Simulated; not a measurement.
LaC (rock salt, Fm-3m) at seven volumes, plane-wave PAW PBEsol, scaled uniformly. One row is withheld.

```tsv
V (Å³/atom)	P (GPa)
17.414	9.91
17.988	6.08
18.562	?
19.136	0.00
19.710	-2.48
20.284	-4.56
20.858	-6.32
```

Question: Fit the shown pressures and predict the withheld one.

Answer: Third-order Birch–Murnaghan: P = (3/2)B₀(x^(7/2) − x^(5/2))[1 + (3/4)(B′ − 4)(x − 1)] with x = (V₀/V)^(2/3). Least squares on the six rows gives V₀ = 19.130 Å³/atom, B₀ = 87.24 GPa, B′ = 4.04. At V = 18.562, x = 1.0203 and P = 2.79 GPa. The run itself gave 2.90 GPa.

The start of the workflow was typed in or built on a structure type; neither database checked (COD, Materials Project) lists it. It is a hypothetical cell. The PBEsol relaxation kept the symmetry of its start. At this level the phase is dynamically unstable (imaginary phonons). Its formation energy is positive at this level, so it is also unstable against the elements. Scalar-relativistic: spin–orbit coupling is off unless named, which matters more the heavier the elements.

Potentials: the later of the program's two PAW sets.
